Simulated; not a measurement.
Infrared lines of transverse zone-centre modes from DFT-LDA with PAW potentials:

```json
[
 {"ω (cm⁻¹)": "225", "relative intensity": "94"},
 {"ω (cm⁻¹)": "231", "relative intensity": "58"},
 {"ω (cm⁻¹)": "347", "relative intensity": "100"},
 {"ω (cm⁻¹)": "462", "relative intensity": "17"}
]
```

Task: Which compound is it?
(A) ZrPbO3, cubic perovskite
(B) LaOF, R-3m (La on 6c, O on 6c, F on 6c)
(C) WO3, ReO3 type
(D) BaTiO3, R3m (Ba on 3a, Ti on 3a, O on 9b)

Result: B, LaOF, R-3m (La on 6c, O on 6c, F on 6c)

The first step of the workflow began from a Materials Project structure, measured or hypothetical; the Crystallography Open Database files this formula in space group No. 166, but the cells were not matched. Its standing as an ambient phase is unchecked. The LDA relaxation kept the symmetry of its start; whether a distortion lowers the energy is not shown. Spin–orbit coupling is left out wherever it is not named.

Potentials: the later of the program's two PAW sets.
